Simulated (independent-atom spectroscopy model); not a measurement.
Microprobe k-ratios of CsNiI₃

Material: CsNiI₃, density 5.22 g/cm³ (from a cell in the Crystallography Open Database). Simulated microprobe data: single-scattering Monte Carlo (8000 tracks, Dirac elastic cross sections, Joy-Luo stopping), k-ratios against notional pure-element standards, absorption on the way out, no fluorescence or Coster-Kronig feeding. H to Be give no line.

Beam 15 keV at normal incidence, take-off angle 52.5°.

```tsv
line	mass share (%)	k-ratio	k / mass fraction	escaping fraction	mean depth (nm)
Cs Lα	23.2	0.225	0.97	0.94	290
Ni Kα	10.3	0.119	1.16	0.95	230
I Lα	66.5	0.651	0.98	0.93	300
```

Run: 0.67 s of CPU time on 1 thread of Intel(R) Xeon(R) Processor @ 2.60GHz (shared host), peak memory 0.87 GiB. The time includes the standards where they had not yet been cached.
